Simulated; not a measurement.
Data:

NbO:
```yaml
crystal:
  lattice:
    - [4.23355, 0.00000, 0.00000]
    - [0.00000, 4.23355, 0.00000]
    - [0.00000, 0.00000, 4.23355]
  atoms:
    - { symbol: Nb, position: [0.50000, 0.00000, 0.50000] }
    - { symbol: Nb, position: [0.00000, 0.50000, 0.50000] }
    - { symbol: Nb, position: [0.50000, 0.50000, 0.00000] }
    - { symbol: O, position: [0.00000, 0.50000, 0.00000] }
    - { symbol: O, position: [0.50000, 0.00000, 0.00000] }
    - { symbol: O, position: [0.00000, 0.00000, 0.50000] }
```

This is the PBE-relaxed structure.

### Question
All from the unnamed program at the PBE level (PAW), unless another level is named. Estimate the electronic character.

### Answer
metallic (no gap).

### Question
And the formation energy from the elements (no fitted shifts)?

### Answer
-2.00 eV/atom.

### Question
And the density of states at the Fermi level?

### Answer
0.41 states/eV per atom (mean over ±0.08 eV).

Space group Pm-3m. The workflow started from a Materials Project entry (that database holds measured and hypothetical structures alike); the Crystallography Open Database files this formula in space group No. 221, but the cells were not matched. Its standing as an ambient phase is unchecked. Symmetry was held in the PBE relaxation; its stability against distortions is not shown here. No spin polarisation was allowed. With an odd number of electrons in the cell and no spin polarisation, the count alone makes it a metal. The references are the lowest solids computed at this level, not always the standard phases (solids in place of the gases). Scalar-relativistic: spin–orbit coupling is off unless named, which matters more the heavier the elements.

Potentials: the later of the program's two PAW sets.
